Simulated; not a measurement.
Question: Each is relaxed and computed with PBE in a plane-wave PAW code. Which is the only metal?
A. TlBr, P4_2/mmc (Tl on 2c, Br on 2e)
B. MgS, P4_2/mmc (Mg on 2c, S on 2e)
C. AlP, P6_422 (Al on 3c, P on 3d)
D. BP, P4_2/mmc (B on 2c, P on 2e)

Answer: D, BP, P4_2/mmc (B on 2c, P on 2e). BP: metal; MgS: gap 1.12 eV (indirect); AlP: gap 0.95 eV (indirect); TlBr: gap 2.07 eV (indirect). Constructed cells (a structure type filled with these elements, in neither database checked): BP, P4_2/mmc (B on 2c, P on 2e); MgS, P4_2/mmc (Mg on 2c, S on 2e); TlBr, P4_2/mmc (Tl on 2c, Br on 2e). Typed or built starts, not in the databases checked: AlP, P6_422 (Al on 3c, P on 3d). None of the four is the compound's usual ambient phase. All cells were relaxed under the symmetry of their starts (and spin orders); stability against distortions was not tested throughout. Spin–orbit coupling is left out wherever it is not named.

Potentials: the later of the program's two PAW sets.
